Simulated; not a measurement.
The relaxed structure here is a generated cell of Ti: the first start was made by placing the elements on the sites of a structure type, and the end was not matched to a known phase here, so it may be hypothetical. Known forms of Ti include space group No. 194.

A relaxed structure of Ti. The numbers are results of PBE (plane waves to 420 eV, PAW, scalar-relativistic), not measurements.

```
CELL_PARAMETERS angstrom
     -2.49298     2.49298     1.40414
      2.49298    -2.49298     1.40414
      2.49298     2.49298    -1.40414
ATOMIC_POSITIONS crystal
  Ti 0.75000 0.25000 0.50000
  Ti 0.00000 0.00000 0.00000
```

Task: Determine the symmetry and give the standard cell with its independent sites.

Result: Space group I4₁/amd, origin choice 1 (No. 141); a = b = 4.9860 Å, c = 2.8083 Å, α = β = γ = 90.00°

```tsv
atom	site	symmetry	x	y	z
Ti	4a	-4m2	0.0000	0.0000	0.0000
```

This is the AFLOW prototype A_tI4_141_a (A5, as in Sn).

Task: Give the shortest distances between elements (the closest pairs, up to four, under 3.6 Å).

Result: Ti–Ti 2.59 Å.

| Quantity | Result |
|---|---|
| Volume per atom | 17.45 Å³ |
| Band gap | no gap (metallic) |
| Density of states at the Fermi level | about 1.5 states/eV/atom (0.05 eV Fermi–Dirac broadening, 19×19×19 k-mesh) |

No spin polarisation in the result.

The run could not lose the symmetry of its start: the end is stationary, and may be a saddle point rather than a minimum.

All atoms sit on sites fixed by symmetry, so only the cell could relax.
